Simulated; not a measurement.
Stress against strain in Sn

```
CELL_PARAMETERS angstrom
0.00000 3.24560 3.24560
3.24560 0.00000 3.24560
3.24560 3.24560 0.00000
ATOMIC_POSITIONS crystal
Sn 0.50000 0.50000 0.50000
Sn 0.75000 0.75000 0.75000
```

Atoms are numbered in the order listed.

The conventional cell has a = 6.491 Å, b = 6.491 Å, c = 6.491 Å, α = 90.00°, β = 90.00°, γ = 90.00°. Around Sn (atom 1) lie 4 Sn at 2.81 Å.

The cell is COD entry 9008568, as deposited and not checked against the literature; nothing was relaxed.

No spin–orbit coupling, which matters for the heavy atoms here.

The calculation used DFT, PBEsol, all-electron LAPW, scalar-relativistic.

Sampling and basis: a Γ-centred 11×11×11 k mesh, Fermi–Dirac smearing of 0.05 eV, basis error target 1 meV/atom, no spin polarisation.

The strain is applied along the Cartesian axes of the cell as listed (the other components stay zero). Fractional coordinates are held (clamped ions).

σ is the change of stress from the unstrained cell, whose pressure is 0.99 GPa (positive in compression); in σ tension is positive, so slopes are stress–strain coefficients at that pressure. In a metal the k mesh adds noise.

Only quantities that a quadratic follows smoothly over the whole series are listed; rougher ones are left out.

```tsv
εzz	σzz (GPa)	σxx (GPa)
-0.0200	-1.36	-0.78
-0.0100	-0.67	-0.38
0.0000	0.00	0.00
0.0200	1.27	0.67
```

Fit the series and read off the stiffness at zero strain.

Least-squares fits y = p0 + p1 x + p2 x² to the rows give σzz (GPa): p1 = 65.8, p2 = -110; σxx (GPa): p1 = 36.3, p2 = -130. So C11 = 66 GPa and C12 = 36 GPa, which gives B = (C11 + 2 C12)/3 = 46 GPa.

One run, at εzz = 0.0100, is withheld. Predict its row.

The fits give 0.65, 0.35; the run gave 0.64, 0.35.

Run times: 5 timed runs behind this (inputs of 2 atoms) took 16 to 46 s of wall time each (median 45 s), on one thread of Arm Neoverse V2 or Intel Xeon 6975P-C (Granite Rapids). Launch command: `dft run input.yaml --threads 1 --pin off --max-ram 3072MiB --backend cpu --events-out ev --progress --plain --runs-dir out`. The hosts were shared, so the times are rough. The program was a development build.
